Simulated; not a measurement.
Input:

Input:
```yaml
crystal:
  lattice:
    - [0.0, 2.4529772999, 2.4529772999]
    - [2.4529772999, 0.0, 2.4529772999]
    - [2.4529772999, 2.4529772999, 0.0]
  atoms:
    - { symbol: N, position: [0.0, 0.0, 0.0] }
    - { symbol: Y, position: [0.5, 0.5, 0.5] }
kpoints:
  mp_grid: { grid: [10, 10, 10] }
basis: { xc_grid: 2 }
hamiltonian:
  xc: pbe
  pseudopotentials: { kind: paw }
scf:
  occupations: { method: gaussian, width: 0.01 }
relax:
  f_tol: 0.01
  max_steps: 60
  cell: { stress_tol: 0.015 }
output: { eigenvalues: true }
```

Output (shortened):

```
Pseudopotential: N, paw, valence charge 5
Pseudopotential: Y, paw, valence charge 11
Functional definition: PBE
Crystal: 2 atoms, lattice volume = 29.520 Å³
Basis set: ecut = 420 eV, 561 PW (Γ), exchange–correlation on 48×48×48 points (8 copies of the dense FFT grid, shifted against one another)
Bands: 12, of which v1, the nominal top of the filled ones, is band 8 counted from 1 (7 counted from 0)
Symmetry: 48 space group operations
Space group: Fm-3m (ITA 225), of the structure as read, at distance tolerance 3.1e-5 Å
k-points: 47 of 1000
SCF iter   1: F=—  HF=-4236.080633 eV  |F-HF|=—  |Δ(HF+E_count)|=         —  Δρ=4.63e-4  dr2=3.39e-5  ethr=1.77e-3  ⟨swp⟩=6.0  Hψ=3027  notcnv=0
preconditioner: auto → none
SCF iter   2: F=—  HF=-4236.080448 eV  |F-HF|=—  |Δ(HF+E_count)|=   1.86e-4  Δρ=1.98e-4  dr2=3.22e-6  ethr=2.12e-7  ⟨swp⟩=2.9  Hψ=1626  notcnv=0
SCF iter   3: F=—  HF=-4236.080461 eV  |F-HF|=—  |Δ(HF+E_count)|=   1.37e-5  Δρ=1.08e-4  dr2=8.39e-7  ethr=2.01e-8  ⟨swp⟩=2.2  Hψ=903  notcnv=0
iter 4 did not close the SCF: its close was put off for the readings that it lacked (scf_convergence_deferred on its scf_iter line)
SCF iter   4: F=-4236.080468 eV  HF=-4236.080468 eV  |F-HF|=9.83e-9  |Δ(HF+E_count)|=   6.81e-6  Δρ=9.01e-6  dr2=1.61e-8  ethr=5.24e-9  ⟨swp⟩=2.0  Hψ=893  notcnv=0
iter 5 did not close the SCF: its close was put off for the readings that it lacked (scf_convergence_deferred on its scf_iter line)
SCF iter   5: F=-4236.080468 eV  HF=-4236.080468 eV  |F-HF|=5.52e-10  |Δ(HF+E_count)|=   5.55e-9  Δρ=2.44e-6  dr2=9.98e-10  ethr=1.01e-10  ⟨swp⟩=2.6  Hψ=949  notcnv=0
SCF iter   6: F=-4236.080468 eV  HF=-4236.080468 eV  |F-HF|=9.09e-12  |Δ(HF+E_count)|=  2.17e-10  Δρ=3.42e-7  dr2=2.02e-11  ethr=6.24e-12  ⟨swp⟩=1.4  Hψ=1658  notcnv=0
SCF 1 converged in 6 iterations: F = -4236.080468 eV  dr2 = 2.02e-11
relax step   1: F+E_penalty+E_count = -4236.08046809 eV  Δ(F+E_penalty+E_count) = +0.000e0 eV  max|allowed force component| = 0.0 eV/Å  Δτ_max = 0.0000 Å  P = +0.005 GPa  Ω = 29.520 Å³  (6 SCF iters, dr2 threshold 1.00e-7 eV, accepted)
Crystal: 2 atoms, lattice volume = 29.520 Å³
iter 1 solved again at ethr=3.92e-8 eV; its pass at ethr=3.10e-3 eV (dr2=6.27e-6 eV) is discarded
SCF iter   1: F=—  HF=-4236.080473 eV  |F-HF|=—  |Δ(HF+E_count)|=         —  Δρ=8.21e-7  dr2=1.60e-10  ethr=3.92e-8  ⟨swp⟩=3.0  Hψ=4792  notcnv=0
preconditioner: auto → none
SCF iter   2: F=—  HF=-4236.080468 eV  |F-HF|=—  |Δ(HF+E_count)|=   4.46e-6  Δρ=3.73e-7  dr2=4.12e-11  ethr=1.00e-12  ⟨swp⟩=3.0  Hψ=1108  notcnv=0
SCF iter   3: F=—  HF=-4236.080468 eV  |F-HF|=—  |Δ(HF+E_count)|=  3.64e-12  Δρ=1.91e-7  dr2=9.48e-12  ethr=1.00e-12  ⟨swp⟩=1.0  Hψ=564  notcnv=0
iter 4 did not close the SCF: its close was put off for the readings that it lacked (scf_convergence_deferred on its scf_iter line)
SCF iter   4: F=-4236.080468 eV  HF=-4236.080468 eV  |F-HF|=2.73e-12  |Δ(HF+E_count)|=  4.55e-12  Δρ=6.06e-8  dr2=1.07e-12  ethr=1.00e-12  ⟨swp⟩=1.0  Hψ=564  notcnv=0
iter 5 did not close the SCF: its close was put off for the readings that it lacked (scf_convergence_deferred on its scf_iter line)
SCF iter   5: F=-4236.080468 eV  HF=-4236.080468 eV  |F-HF|=0.00e0  |Δ(HF+E_count)|=  1.82e-12  Δρ=2.80e-8  dr2=1.93e-13  ethr=1.00e-12  ⟨swp⟩=1.0  Hψ=564  notcnv=0
iter 6 did not close the SCF: its close was put off for the readings that it lacked (scf_convergence_deferred on its scf_iter line)
SCF iter   6: F=-4236.080468 eV  HF=-4236.080468 eV  |F-HF|=1.82e-12  |Δ(HF+E_count)|=  9.09e-13  Δρ=1.78e-8  dr2=8.51e-14  ethr=1.00e-12  ⟨swp⟩=1.0  Hψ=564  notcnv=0
iter 7 did not close the SCF: its close was put off for the readings that it lacked (scf_convergence_deferred on its scf_iter line)
SCF iter   7: F=-4236.080468 eV  HF=-4236.080468 eV  |F-HF|=9.09e-13  |Δ(HF+E_count)|=  9.09e-13  Δρ=3.81e-9  dr2=3.52e-15  ethr=1.00e-12  ⟨swp⟩=1.0  Hψ=564  notcnv=0
SCF iter   8: F=-4236.080468 eV  HF=-4236.080468 eV  |F-HF|=9.09e-13  |Δ(HF+E_count)|=  9.09e-13  Δρ=2.77e-9  dr2=2.15e-15  ethr=1.00e-12  ⟨swp⟩=2.0  Hψ=1437  notcnv=0
SCF 2 converged in 8 iterations: F = -4236.080468 eV  dr2 = 2.15e-15
relax step   2: F+E_penalty+E_count = -4236.08046809 eV  Δ(F+E_penalty+E_count) = -4.547e-12 eV  max|allowed force component| = 0.0 eV/Å  Δτ_max = 0.0000 Å  P = +0.005 GPa  Ω = 29.520 Å³  stress off target by 4.59e-3 GPa  SCF on the basis re-selected at this …
basis re-selected at this cell: Δ(F+E_penalty+E_count) = -4.547e-12 eV, ΔP =  0.000 GPa vs the last step
the relaxation is at rest under the 48 symmetry operations that the run kept from its start: a minimum is not shown …
SCF converged after 8 iterations
Stability not checked: this state was not tested for a lower state beside it, because too few of the mixer's solves of this state at the end of the SCF gave a …
Free energy (F): -4236.080468 eV
Harris-Foulkes:  -4236.080468 eV  (|F-HF|=9.09e-13)
Internal energy: -4236.080468 eV  (E = F + TS)
E sigma→0 (E₀):  -4236.080468 eV
Fermi energy:    11.930780 eV
--- Per-component energies (eV) ---
  E_band       = -52.520886
  E_kinetic    = 436.834284
  E_local      = -609.298621  (includes V_loc(G=0)·N_el)
  E_nonlocal   = 94.703431
  E_hartree    = 187.600791
  E_xc         = -235.541577
  E_vxc        = -278.262150  (∫ρ·V_xc dr)
  E_paw        = -2952.085326  (= ΣΔE_a)
  E_vpaw       = -71.699508  (= ΣTr[D̂ρ^β])
  E_aug_tail   = 0.000096  (compensation charges beyond the density's cutoff)
  E_ewald      = -1158.293546
  E_smearing   =  0.000000  (= −TS)
  E_closure    = 0.000000  (closes the sum)
  Σ components = -4236.080468   (vs F -4236.080468, Δ=0.00e0)
  [band-id]    e_kinetic+e_local+e_nonlocal+2·e_hartree+e_vxc+e_vpaw+e_augmentation_tail = -52.520886   (vs E_band -52.520886, Δ=-6.21e-7)
--- Forces (eV/Å), atoms counted from 1 ---
  atom   1  N      0.00000000     0.00000000     0.00000000
  atom   2  Y      0.00000000     0.00000000     0.00000000
  max |Σ_I F_I| component: 0.0 eV/Å
--- Stress (GPa, compression-positive) ---
        0.004589       0.000000       0.000000
        0.000000       0.004589       0.000000
        0.000000       0.000000       0.004589
  P = ⅓ Tr σ = 0.0046 GPa (0.046 kbar)
--- Band table (eV; the first three rows and the last of 47) ---
  k-point 0: bands = ["-29.0160", "-8.6781", "-8.6781", "-8.6781", "-1.0374", "11.8258", "11.8258", "11.8258", "14.9548", "14.9548", "14.9548", "15.9012"]
  k-point 1: bands = ["-29.0053", "-8.7967", "-8.6860", "-8.6860", "-0.8705", "11.2048", "11.4909", "11.4909", "15.0291", "15.1972", "15.1972", "16.4799"]
  k-point 2: bands = ["-28.9769", "-9.0892", "-8.7065", "-8.7065", "-0.4438", "10.0123", "10.8119", "10.8119", "15.2473", "15.8408", "15.8408", "17.6880"]
  k-point 46: bands = ["-28.8649", "-9.3275", "-9.1719", "-9.0658", "-0.1943", "9.8433", "10.2449", "10.3737", "14.8372", "16.7980", "19.0133", "19.6696"]
--- Relaxed structure (1 steps of the walk, 1 accepted, 1 SCFs on fresh bases) ---
  F+E_penalty+E_count = -4236.08046809 eV   max|allowed force component| = 0.0 eV/Å   (the final SCF, on the basis selected at the relaxed cell)
  cell:  # Å, volume = 29.5196 Å³
    - [0.0, 2.4529772999, 2.4529772999]
    - [2.4529772999, 0.0, 2.4529772999]
    - [2.4529772999, 2.4529772999, 0.0]
  atoms:
    - { symbol: N, position: [0.0, 0.0, 0.0] }
    - { symbol: Y, position: [0.5, 0.5, 0.5] }
```

Cost: very roughly 2.7 core-seconds on shared cores.

The cell was relaxed with PBE under the symmetry of its start. No spin polarisation was allowed. Spin–orbit coupling is left out wherever it is not named.

Potentials: the later of the program's two PAW sets.

The program is a plane-wave DFT code.
